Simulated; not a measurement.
Input:

Interlayer sliding in a free bilayer taken from bulk GaSe (beta-GaS type, space group P6_3/mmc): the upper half of the atoms below is shifted in the plane.

```
CELL_PARAMETERS angstrom
      3.70487     0.00000     0.00000
      1.85243     3.20851     0.00000
      0.00000     0.00000    27.52544
ATOMIC_POSITIONS crystal
  Se 0.33333 0.33333 0.27180
  Ga 0.66667 0.66667 0.31479
  Ga 0.66667 0.66667 0.40250
  Se 0.33333 0.33333 0.44538
  Se 0.66667 0.66667 0.55462
  Ga 0.33333 0.33333 0.59750
  Ga 0.33333 0.33333 0.68521
  Se 0.66667 0.66667 0.72820
```

In-plane vectors a = (3.705, 0.000) Å, b = (1.852, 3.209) Å, area 11.89 Å². The shift is s times the vector a (length 3.705 Å), so s = 1 restores the start. Atoms relax along the normal only. γ = [E(shift) − E(0)] / area.

These are PBEsol-D3(BJ) (plane waves to 420 eV, PAW, scalar-relativistic) values and carry that method's errors. k mesh 10×10×1 (Γ-centred), Fermi-Dirac smearing 0.05 eV. E is the zero-smearing estimate. GaSe was relaxed with its symmetry unable to fall. The PAW data are the program's earlier set. γ is measured from zero shift.

The scan covers s from 0.000 to 0.917 in 12 points.

At which s is γ highest?

s = 0.500.

Does γ have a local minimum between the ends of the line, and at which s?

No computed point is one.

What is the highest γ among twelve even steps of s?

93 mJ/m².

By how much does the gap between the layers widen from the lowest to the highest stacking on this line?

0.4 Å.

Which atoms are eclipsed at s = 0.500?

No atom directly above another.

(The slope of γ gives the shear force per area between the displaced halves; near zero shift its curvature is an elastic stiffness.)
